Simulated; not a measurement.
Q: CsHgF3 (cubic perovskite, space group No. 221) is relaxed with PBE in a plane-wave PAW code. What lattice parameters of the conventional cell result?

A: a = 4.667 Å.

Q: Is it a metal or does it have a gap at this level?

A: A gap of 0.67 eV, indirect.

Space group Pm-3m (cubic perovskite). The workflow started from an entry of the Crystallography Open Database (COD). Its standing as an ambient phase is unchecked. Symmetry was held in the PBE relaxation; its stability against distortions is not shown here. Scalar-relativistic: spin–orbit coupling is off unless named, which matters more the heavier the elements.

Potentials: the later of the program's two PAW sets.
